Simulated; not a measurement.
InP (zinc blende, F-43m) under volume change, plane-wave PAW HSE06, scaled uniformly.

```json
[
 {"V (Å³/atom)": "23.390", "E − E(relaxed) (meV/atom)": "53.5", "P (GPa)": "8.08", "gap on the k-mesh (eV)": "1.94"},
 {"V (Å³/atom)": "24.161", "E − E(relaxed) (meV/atom)": "22.4", "P (GPa)": "4.93", "gap on the k-mesh (eV)": "1.74"},
 {"V (Å³/atom)": "24.932", "E − E(relaxed) (meV/atom)": "5.3", "P (GPa)": "2.26", "gap on the k-mesh (eV)": "1.56"},
 {"V (Å³/atom)": "25.703", "E − E(relaxed) (meV/atom)": "0.0", "P (GPa)": "-0.01", "gap on the k-mesh (eV)": "1.37"},
 {"V (Å³/atom)": "26.474", "E − E(relaxed) (meV/atom)": "4.8", "P (GPa)": "-1.93", "gap on the k-mesh (eV)": "1.19"},
 {"V (Å³/atom)": "27.245", "E − E(relaxed) (meV/atom)": "18.0", "P (GPa)": "-3.55", "gap on the k-mesh (eV)": "1.01"},
 {"V (Å³/atom)": "28.016", "E − E(relaxed) (meV/atom)": "38.5", "P (GPa)": "-4.93", "gap on the k-mesh (eV)": "0.84"}
]
```

### Question
What does a third-order Birch–Murnaghan fit give for V₀, B₀ and B′?

### Answer
V₀ = 25.70 Å³/atom, B₀ = 69.4 GPa, B′ = 4.5.

### Question
How does the gap respond to pressure near equilibrium?

### Answer
dE_g/d ln V ≈ -6.1 eV, so dE_g/dP = −(dE_g/d ln V)/B₀ ≈ 88 meV/GPa (for the gap sampled on this mesh).

Symmetry was held in the HSE06 relaxation. Scalar-relativistic: spin–orbit coupling is off unless named, which matters more the heavier the elements.

Potentials: the earlier of the program's two PAW sets. The files were generated under PBE; for other functionals the program regenerates the frozen cores, and for LDA and PBEsol the local potential too.
